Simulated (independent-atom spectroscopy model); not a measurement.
Simulated: angle-resolved photoelectron peak ratio of a uniform film on a substrate, with effective attenuation lengths from TPP-2M inelastic mean free paths (nominal band gaps) corrected for elastic scattering by the single-scattering albedo, Dirac-Hartree-Slater cross sections, magic-angle geometry in the dipole approximation. Angles are from the surface normal. Film Ni (8.22 g/cm³) on Si (2.33 g/cm³), photon energy 1486.7 eV, peaks Ni 2p3/2 (film) and Si 2s (substrate).

Attenuation lengths: 0.855 nm for the film peak in the film, 1.61 nm for the substrate peak in the film and 2.75 nm in the substrate.

Q: The model is R = R∞·[1 − exp(−d/(L_f cos θ))]/exp(−d/(L_s cos θ)), with L_f and L_s the lengths of the film and substrate peaks in the film, and R∞ = 7.785 the ratio of the two bulk signals. How thick is the film?

```tsv
emission angle (°)	film/substrate ratio
0	30.2
10	30.9
20	33.4
30	38.5
40	48.5
45	57.1
50	70.4
55	92.5
```

A: d = 2.3 nm. At normal emission 1 − exp(−d/L_f) = 0.932 and exp(−d/L_s) = 0.240, which gives R ≈ 30.2.
